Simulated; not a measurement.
TiC (rock salt), relaxed and computed with several functionals (plane waves, PAW).

```json
[
 {"functional": "r²SCAN", "a (Å)": "___", "ΔH_f (eV/atom)": "___", "B₀ by P(V) fit (GPa)": "___"},
 {"functional": "PBEsol", "a (Å)": "4.293", "ΔH_f (eV/atom)": "-0.91", "B₀ by P(V) fit (GPa)": "267"},
 {"functional": "PBE", "a (Å)": "4.332", "ΔH_f (eV/atom)": "-0.83", "B₀ by P(V) fit (GPa)": "250"}
]
```

**Question.** Complete the blanks.

**Answer.** 
- r²SCAN, a (Å): 4.329
- r²SCAN, ΔH_f (eV/atom): -0.98
- r²SCAN, B₀ by P(V) fit (GPa): 262

All cells were relaxed under the symmetry of their starts (and spin orders); stability against distortions was not tested throughout. Rows with no word on spin ran without spin polarisation.

Potentials: the earlier of the program's two PAW sets. The files were generated under PBE; for other functionals the program regenerates the frozen cores, and for LDA and PBEsol the local potential too.

The program is a plane-wave DFT code.

Formation energies count from the lowest solids of the elements computed at the same level, not from gases.
